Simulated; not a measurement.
An input:

Input:
```yaml
crystal:
  lattice:
    - [3.5418920936, 0.0, 0.0]
    - [-1.7709460468, 3.0673685305, 0.0]
    - [0.0, 0.0, 7.9087529589]
  atoms:
    - { symbol: Te, position: [0.3333333333, 0.6666666667, 0.773116743] }
    - { symbol: Te, position: [0.3333333333, 0.6666666667, 0.226883257] }
    - { symbol: Mo, position: [0.0, 0.0, 0.0] }
kpoints:
  mp_grid: { grid: [9, 9, 4] }
  band_path:
    path:
      - [[0.0, 0.0, 0.0], [0.5, 0.0, 0.0], [0.3333333333, 0.3333333333, 0.0], [0.0, 0.0, 0.0], [0.0, 0.0, 0.5], [0.5, 0.0, 0.5], [0.3333333333, 0.3333333333, 0.5], [0.0, 0.0, 0.5]]  # Γ-M-K-Γ-A-L-H-A
      - [[0.5, 0.0, 0.5], [0.5, 0.0, 0.0]]  # L-M
      - [[0.3333333333, 0.3333333333, 0.5], [0.3333333333, 0.3333333333, 0.0]]  # H-K
      - [VBM, CBM]
    npoints: 12
hamiltonian:
  xc: r2scan
  dispersion: d4
  pseudopotentials: { kind: paw }
scf:
  n_extra_bands: 8
  convergence: { dr2_threshold: 0.0000000001 }
  occupations: { method: fixed }
checkpoint: { write: static.run }
output:
  forces: true
  stress: true
  eigenvalues: true
  cutoff_correction: 700 eV
  dos:
    e_range: [-15.0, 12.0]
    de: 0.05
    nscf_kmesh: { grid: [14, 14, 6] }
    projected: { site_lists: { cell: [Mo, Te] } }
```

**Question.** How many symmetry operations and irreducible k-points will the run report?

**Answer.** 12 operations, 36 of 324 k-points.

**Question.** With a cutoff of 500 eV, how many plane waves at Γ?

**Answer.** 2237.

It took about 90 core-seconds (a rough figure) on shared server cores.

Space group P-6m2. The workflow started from a Materials Project entry (that database holds measured and hypothetical structures alike); the Crystallography Open Database copy checked does not list it. It is not the phase usual at ambient conditions (space group No. 194). The cell was relaxed with r²SCAN+D4 under the symmetry of its start; its stability against distortions is not shown here. The run is not spin-polarised. Spin–orbit coupling is left out wherever it is not named.

Potentials: the later of the program's two PAW sets.

The program is a plane-wave DFT code.
